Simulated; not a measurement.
Starting cell, PbTe (rock salt):

```yaml
crystal:
  lattice:
    - [0.00000, 6.37986, 6.37986]
    - [3.18993, 0.00000, 3.18993]
    - [3.18993, 3.18993, 0.00000]
  atoms:
    - { symbol: Te, position: [0.25000, 0.50000, 0.50000] }
    - { symbol: Te, position: [0.75000, 0.50000, 0.50000] }
    - { symbol: Pb, position: [0.00000, 0.00000, 0.00000] }
    - { symbol: Pb, position: [0.50000, 0.00000, 0.00000] }
```

A phonon eigenvector at L = (0.5, 0.0, 0.0) is frozen into this cell: atom i moves by Q times the vector below, so Q is the largest atomic displacement, in Å. The cell is held. (q is in reciprocal vectors of the primitive cell; the cell shown is doubled to hold the pattern.)

```
atom       x       y       z
----  ------  ------  ------
Te1   -0.577   0.577   0.577
Te2    0.577  -0.577  -0.577
```

Atoms not listed stay in place.

Calculation: LDA (plane waves to 420 eV, PAW, scalar-relativistic). k mesh 9×9×9 (Γ-centred), Fermi-Dirac smearing 0.05 eV. E stands for the smeared free energy. PbTe was relaxed with its symmetry unable to fall. Spin-orbit coupling is left out, though Pb and Te are heavy. The relaxation of PbTe began in Pnma and ended in this group. ΔE is measured from the undisplaced structure.

Problem. What ΔE (meV/cell) does the calculation give at Q (Å) = -0.180, -0.150, -0.030, 0.060, 0.120, 0.180?

Solution. 
| Q (Å) | ΔE (meV/cell) |
|---|---|
| -0.180 | 181.3 |
| -0.150 | 126.0 |
| -0.030 | 5.0 |
| 0.060 | 20.2 |
| 0.120 | 80.6 |
| 0.180 | 181.3 |

(For displaced atoms, the force is minus the slope of the energy, and its curvature is a force constant, which sets phonon frequencies.)
